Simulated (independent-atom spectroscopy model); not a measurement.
Electron backscattering and penetration of La₃NbO₇

Material: La₃NbO₇, density 6.238 g/cm³ (from a DFT-relaxed cell). Monte Carlo simulation with 6000 electron tracks, free-atom Dirac elastic cross sections and the Joy-Luo stopping power; no straggling, secondaries or channelling.

Input settings:

```yaml
task: "sem"
elements: ["La", "Nb", "O"]
counts: [3, 1, 7]
density: 6.238   # g/cm^3
beam_energy: [7, 10, 15]   # keV
tilt: 70   # deg
```

Beam tilt 70° from the normal.

```tsv
beam (keV)	backscatter coefficient	mean exit energy / beam energy	depth holding 99 % of tracks (nm)	median deposition depth (nm)	radius holding 90 % of exits (nm)
7	0.60	0.81	240	58	140
10	0.61	0.81	430	100	250
15	0.62	0.83	820	210	480
```

Run: 0.70 s of CPU time on 1 thread of Intel(R) Xeon(R) Processor @ 2.60GHz (shared host), peak memory 0.87 GiB.
